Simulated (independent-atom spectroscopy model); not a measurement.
Model calculation of the angle-resolved photoelectron peak ratio of a uniform film on a substrate, with effective attenuation lengths from TPP-2M inelastic mean free paths (nominal band gaps) corrected for elastic scattering by the single-scattering albedo, Dirac-Hartree-Slater cross sections, magic-angle geometry in the dipole approximation. Angles are from the surface normal. Film AlAs (3.62 g/cm³) on InP (4.81 g/cm³), photon energy 9251.7 eV, peaks As 2s (film) and In 2p3/2 (substrate).

Attenuation lengths: 12.0 nm for the film peak in the film, 8.91 nm for the substrate peak in the film and 8.48 nm in the substrate.

Problem. The model is R = R∞·[1 − exp(−d/(L_f cos θ))]/exp(−d/(L_s cos θ)), with L_f and L_s the lengths of the film and substrate peaks in the film, and R∞ = 0.3639 the ratio of the two bulk signals. How thick is the film?

| emission angle (°) | film/substrate ratio |
| --- | --- |
| 0 | 0.393 |
| 10 | 0.403 |
| 20 | 0.434 |
| 30 | 0.495 |
| 40 | 0.610 |
| 45 | 0.703 |
| 50 | 0.839 |
| 55 | 1.05 |

Solution. d = 7.5 nm. At normal emission 1 − exp(−d/L_f) = 0.465 and exp(−d/L_s) = 0.431, which gives R ≈ 0.393.
